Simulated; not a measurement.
TiW in space group Cmmm (No. 65; Ti on 2a, W on 2c) at seven volumes, LDA in a plane-wave PAW code, shape and atoms relaxed at each. One row is withheld.

```json
[
 {"V (Å³/atom)": "13.847", "P (GPa)": "24.60"},
 {"V (Å³/atom)": "14.303", "P (GPa)": "15.18"},
 {"V (Å³/atom)": "14.760", "P (GPa)": "?"},
 {"V (Å³/atom)": "15.216", "P (GPa)": "0.00"},
 {"V (Å³/atom)": "15.673", "P (GPa)": "-6.11"},
 {"V (Å³/atom)": "16.129", "P (GPa)": "-11.41"},
 {"V (Å³/atom)": "16.586", "P (GPa)": "-16.00"}
]
```

**Question.** Fit the shown pressures and predict the withheld one.

**Answer.** Third-order Birch–Murnaghan: P = (3/2)B₀(x^(7/2) − x^(5/2))[1 + (3/4)(B′ − 4)(x − 1)] with x = (V₀/V)^(2/3). Least squares on the six rows gives V₀ = 15.216 Å³/atom, B₀ = 218.4 GPa, B′ = 3.78. At V = 14.760, x = 1.0205 and P = 7.04 GPa. The run itself gave 7.04 GPa.

The workflow started from a Materials Project entry (that database holds measured and hypothetical structures alike); the Crystallography Open Database copy checked does not list it. With Ti and W taken as one species the cell has the higher symmetry Im-3m, so it may be an ordered model of a mixed-site phase. Its standing as an ambient phase is unchecked. Symmetry was held in the LDA relaxation; its stability against distortions is not shown here. No spin polarisation was allowed. Scalar-relativistic: spin–orbit coupling is off unless named, which matters more the heavier the elements.

Potentials: the later of the program's two PAW sets.
